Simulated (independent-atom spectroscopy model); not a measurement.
Simulated ion backscattering from a thin film (Rutherford cross sections with L'Ecuyer screening, mean atomic weights, no energy loss or resonances); ideal resolution, and atoms about as light as the ion give no peak. Conditions: 0.3 MeV ¹H ions, scattering angle 160°.

Task: Which composition gives this spectrum?

| energy (keV) | relative intensity |
| --- | --- |
| 271.5 | 9.9 |
| 275.0 | 6.1 |
| 285.7 | 100.0 |
| 294.1 | 81.8 |

In this model the signal per atom, relative to the largest, is 0.0607 for the peak at 271.5, 0.0740 for the peak at 275.0, 0.204 for the peak at 285.7, 1.00 for the peak at 294.1.

A. K₂Sc₃AuBr₈
B. K₂ScAuBr₃
C. K₂ScAu₃Br₅
D. K₂ScAuBr₆

Result: D. Assignments: 271.5 K, 275.0 Sc, 285.7 Br, 294.1 Au. Intensity over signal per atom gives K 9.9/0.0607 ≈ 160, Sc 6.1/0.0740 ≈ 82, Br 100.0/0.204 ≈ 490, Au 81.8/1.00 ≈ 82, in the ratio 2 : 1 : 6 : 1.
